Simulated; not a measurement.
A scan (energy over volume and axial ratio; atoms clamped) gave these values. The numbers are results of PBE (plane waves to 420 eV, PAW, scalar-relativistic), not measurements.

The modulus against c/a change at fixed volume, (3/4V)·∂²E/∂(ln c/a)² (fit, atoms clamped) is 68 GPa.

Question: Of these crystals, all scanned alike, which one is it?
A. NbP (NbAs type, space group I4_1md)
B. Li₃N (Li3N type, space group P6/mmm)
C. MoP (WC type, space group P-6m2)
D. CoPtO₂ (delafossite type, space group R-3m)

Answer: B, Li₃N (Li3N type, space group P6/mmm). The others have, for the modulus against c/a change at fixed volume, (3/4V)·∂²E/∂(ln c/a)²: MoP 136 GPa, NbP 100 GPa, CoPtO2 208 GPa

All were relaxed with their symmetry unable to fall. At this level the bands of NbP touch or barely overlap. CoPtO2 is run without spin polarisation and with no Hubbard U. MoP is run without spin polarisation. NbP is run without spin polarisation. Spin-orbit coupling is left out.

(A scan under strain: stresses follow from slopes of the energy per volume, elastic moduli from its curvatures.)
